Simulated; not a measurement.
Relaxed-ion elastic tensor of ZrIr₃ (Cu3Au type, Pm-3m) in GPa (Voigt order), DFT-PBE with PAW potentials; density 17.63 g/cm³, 15.72 Å³ per atom.

```
405  202  202  0.0  0.0  0.0
202  405  202  0.0  0.0  0.0
202  202  405  0.0  0.0  0.0
0.0  0.0  0.0  200  0.0  0.0
0.0  0.0  0.0  0.0  200  0.0
0.0  0.0  0.0  0.0  0.0  200
```

### Question
Is the crystal mechanically stable?

### Answer
Yes: the smallest eigenvalue of C is 200 GPa.

### Question
Work out the Voigt, Reuss and Hill averages.

### Answer
K_V = 269, K_R = 269, K_H = 269; G_V = 161, G_R = 144, G_H = 152 GPa.

### Question
Give Young's modulus, Poisson's ratio, Pugh's ratio and the universal anisotropy index.

### Answer
E = 9KG/(3K + G) = 385 GPa; ν = 0.26; K/G = 1.77 (near the Pugh limit of 1.75, no verdict); A_U = 5G_V/G_R + K_V/K_R − 6 = 0.57.

### Question
Estimate the sound speeds and the Debye temperature.

### Answer
v_l = √((K + 4G/3)/ρ) = 5180 m/s, v_t = √(G/ρ) = 2940 m/s, mean 3270 m/s; Θ = (h/k)(3n/4πV)^(1/3) v_m = 388 K.

### Question
Give the Zener ratio and Young's modulus along [100], [110] and [111].

### Answer
A = 2C44/(C11 − C12) = 1.97; 1/E = S11 − 2(S11 − S12 − S44/2)Γ with Γ = 0, 1/4, 1/3 gives 271, 403, 481 GPa.

The first step of the workflow began from a Materials Project structure, measured or hypothetical; the Crystallography Open Database files this formula in space group No. 221, but the cells were not matched. Its standing as an ambient phase is unchecked. The PBE relaxation kept the symmetry of its start; of distortions, only those at the zone centre were tested. No spin polarisation was allowed. As this level gives no gap, shear constants depend on the k-mesh and smearing (Fermi–Dirac, 0.1 eV here). Scalar-relativistic: spin–orbit coupling is off unless named, which matters more the heavier the elements.

Potentials: the later of the program's two PAW sets.
